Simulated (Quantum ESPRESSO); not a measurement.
**Electric field gradients in Ca$_{2}$BrClF$_{2}$ (changed cell)**

```xyz
6
Lattice="3.8579 0.0000 0.0000 0.0000 3.8579 0.0000 0.0000 0.0000 8.0177" Properties=species:S:1:pos:R:3 pbc="T T T"
Ca     0.0000     1.9289     6.7266
Ca     1.9289     0.0000     1.4026
Br     1.9289     0.0000     5.2940
Cl     0.0000     1.9289     2.5556
F      1.9289     1.9289     0.0283
F      0.0000     0.0000     0.0283
```
The cell was made here from a computed Materials Project entry: one of 2 Cl replaced by Br, cell and atoms relaxed (PBE without dispersion, pw.x of a modified build of Quantum ESPRESSO, symmetry kept). The parent is CaClF in P4/nmm; whether this form has been observed was not checked. The swapped cell is a model, not a known phase. Stability against distortions was not tested. The layers lie 2.7 Å apart; this gap hangs on dispersion, and neither it nor the stacking was checked against the measured crystal.

Principal values are ordered |Vxx| ≤ |Vyy| ≤ |Vzz|, η = (Vxx − Vyy)/Vzz, and C_Q = eQVzz/h is given by its size. Cores are frozen. Against all-electron runs on small test molecules, this scheme's |Vzz| missed by −5 % on Br, −3 to −9 % on Cl, −6 to +4 % (−29 % in KF) on F. Ca had no test against all-electron runs. Static lattice: thermal averaging is not included.

Quadrupole moments taken as inputs (sizes, barn, from the tables of PySCF and pymatgen): ⁴³Ca 0.0408, ⁷⁹Br 0.313, ³⁵Cl 0.0817.

**Question.** What do the calculations give at each independent site (field gradients by a PBE PAW density (pw.x of Quantum ESPRESSO, JTH datasets) with the all-electron reconstruction of Petrilli and co-workers, 25 Ha, k-mesh 6×6×4 through Γ)?

**Answer.** 
| site | site symmetry | Vzz (a.u.) | η_Q | ∣C_Q∣ (MHz) |
|---|---|---|---|---|
| Ca1 (atom 1) | 4mm | 0.119 | 0.00 | 1.14 (⁴³Ca) |
| Ca2 (atom 2) | 4mm | 0.138 | 0.00 | 1.32 (⁴³Ca) |
| Br (atom 3) | 4mm | -0.474 | 0.00 | 34.8 (⁷⁹Br) |
| Cl (atom 4) | 4mm | -0.513 | 0.00 | 9.85 (³⁵Cl) |
| F (atoms 5, 6) | 2mm | 0.105 | 0.33 | – |
